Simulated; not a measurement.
Relaxed-ion elastic tensor of TaNO in space group P2_1/c (No. 14; Ta on 4e, N on 4e, O on 4e) in GPa (Voigt order), PBEsol in a plane-wave PAW code; density 11.05 g/cm³, 10.57 Å³ per atom.

|  | 1 | 2 | 3 | 4 | 5 | 6 |
|---|---|---|---|---|---|---|
| 1 | 456 | 196 | 167 | 0.0 | 51.1 | 0.0 |
| 2 | 196 | 556 | 195 | 0.0 | -12.1 | 0.0 |
| 3 | 167 | 195 | 497 | 0.0 | -27.5 | 0.0 |
| 4 | 0.0 | 0.0 | 0.0 | 113 | 0.0 | -2.5 |
| 5 | 51.1 | -12.1 | -27.5 | 0.0 | 115 | 0.0 |
| 6 | 0.0 | 0.0 | 0.0 | -2.5 | 0.0 | 174 |

Is the crystal mechanically stable?

Yes: the smallest eigenvalue of C is 98.1 GPa.

Work out the Voigt, Reuss and Hill averages.

K_V = 292, K_R = 288, K_H = 290; G_V = 144, G_R = 133, G_H = 138 GPa.

Give Young's modulus, Poisson's ratio, Pugh's ratio and the universal anisotropy index.

E = 9KG/(3K + G) = 358 GPa; ν = 0.29; K/G = 2.10 (ductile by the Pugh limit of 1.75); A_U = 5G_V/G_R + K_V/K_R − 6 = 0.43.

Estimate the sound speeds and the Debye temperature.

v_l = √((K + 4G/3)/ρ) = 6550 m/s, v_t = √(G/ρ) = 3540 m/s, mean 3950 m/s; Θ = (h/k)(3n/4πV)^(1/3) v_m = 536 K.

Solve the Christoffel equation for the three sound speeds along x, y, z.

Eigenvalues of C_ijkl n_j n_l equal ρv². In km/s, slowest first: x 3.12, 3.96, 6.48; y 3.20, 3.96, 7.10; z 3.20, 3.20, 6.72.

How much does each axis shrink under pressure?

Linear compressibilities β_i = Σ_j S_ij (j = 1 to 3): x 1.4, y 0.88, z 1.2 per TPa.

The workflow started from a Materials Project entry (that database holds measured and hypothetical structures alike); the Crystallography Open Database files this formula in space group No. 14, but the cells were not matched. Its standing as an ambient phase is unchecked. The cell was relaxed with PBEsol under the symmetry of its start; of distortions, only those at the zone centre were tested. No spin polarisation was allowed. Spin–orbit coupling is left out wherever it is not named.

Potentials: the later of the program's two PAW sets.
